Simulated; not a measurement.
Se:
```xyz
3
Lattice="3.7056 0.0000 0.0000 -1.8528 3.2091 0.0000 0.0000 0.0000 33.0000" Properties=species:S:1:pos:R:3 pbc="T T F"
Se     1.8528     1.0697    14.9357
Se     0.0000     0.0000    16.5000
Se     0.0000     2.1394    18.0643
```
The layer is periodic in x and y and isolated along z.

Relaxed with r²SCAN+D4.

### Question
All from plane-wave PAW r²SCAN+D4, unless another level is named. Give the electron affinity (Kohn–Sham).

### Answer
4.84 eV.

### Question
And the ionisation potential (Kohn–Sham)?

### Answer
5.74 eV.

### Question
What about the electron effective mass with spin–orbit coupling, in the valley at Γ?

### Answer
0.11 mₑ.

Space group P-3m1 (α-tellurene (1T)-type). The layer was typed in or built on a layer type; whether it exists free-standing was not checked. The cell was relaxed with r²SCAN+D4 under the symmetry of its start; whether a distortion lowers the energy is not shown. Scalar-relativistic: spin–orbit coupling is off unless named, which matters more the heavier the elements.

Potentials: the later of the program's two PAW sets.

Edges and masses are those of Kohn–Sham bands, whose gap is no quasiparticle gap.
